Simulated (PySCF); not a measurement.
## Cl2Mn (SMILES [Cl][Mn][Cl], multiplicity 6): values from several kinds of calculation

**Molecular properties.** Dipole moment: 0.00 D (PBE/def2-TZVPD, PySCF) [1]. Dipole moment: 0.00 D (PBE/def2-TZVPD, PySCF) [2]. Dipole moment: 0.00 D (r2SCAN/def2-TZVPD, PySCF) [2]. Mean static polarisability: 62.3 bohr³ (PBE/def2-TZVPD, PySCF) [2]. Mean static polarisability: 62.0 bohr³ (PBE/def2-TZVPD, PySCF) [1]. Mean static polarisability: 58.1 bohr³ (r2SCAN/def2-TZVPD, PySCF) [2].

[1] gas phase, geometry r2SCAN-D4/def2-TZVP. [2] gas phase, geometry ωB97X-D3(BJ)/def2-TZVP.

Each value carries the errors of the level beside it; levels differ from row to row.
